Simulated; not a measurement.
Q: Each is relaxed and computed with PBE in a plane-wave PAW code. Which is the only metal?
A. ZrB2, P6/mmm (Zr on 1a, B on 2d)
B. Ca3Zr2S7, Cmc2_1 (Pearson symbol oS48)
C. LiMgBN2, I-4m2 (Li on 2d, Mg on 2c, B on 2b, N on 4e)
D. BN, zinc blende

A: A, ZrB2, P6/mmm (Zr on 1a, B on 2d). ZrB2: metal; LiMgBN2: gap 2.62 eV (indirect); BN: gap 4.46 eV (indirect); Ca3Zr2S7: gap 1.42 eV. Typed or built starts, not in the databases checked: Ca3Zr2S7, Cmc2_1 (Pearson symbol oS48). Standing as an ambient phase not checked: LiMgBN2, I-4m2 (Li on 2d, Mg on 2c, B on 2b, N on 4e). Perhaps ordered models of mixed-site phases: LiMgBN2, I-4m2 (Li on 2d, Mg on 2c, B on 2b, N on 4e). All cells were relaxed under the symmetry of their starts (and spin orders); stability against distortions was not tested throughout. Rows with no word on spin ran without spin polarisation. Spin–orbit coupling is left out wherever it is not named.

Potentials: the later of the program's two PAW sets.
